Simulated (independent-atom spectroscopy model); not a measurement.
Calculated by the mixture rule from the Elam, Ravel and Sieber tables (narrow beam). Densities come from database cells, mostly DFT-relaxed, and some compounds are hypothetical. Photon energy 150 keV.

Q: Which material comes closest to a target of 0.89 for μ/ρ (cm²/g)?
A. LaPr₃ (6.337 g/cm³)
B. La₂Si₅Rh₃ (6.9 g/cm³)
C. GdBi₂IO₄ (8.619 g/cm³)
D. TbInCo₂ (8.939 g/cm³)
E. Li₄Co₃Sn₃Sb₂O₁₆ (5.388 g/cm³)
F. Ir (22.42 g/cm³)

A: A. The values are Li₄Co₃Sn₃Sb₂O₁₆ 0.4204; La₂Si₅Rh₃ 0.5517; TbInCo₂ 0.7001; LaPr₃ 0.8948; GdBi₂IO₄ 1.489; Ir 1.740.
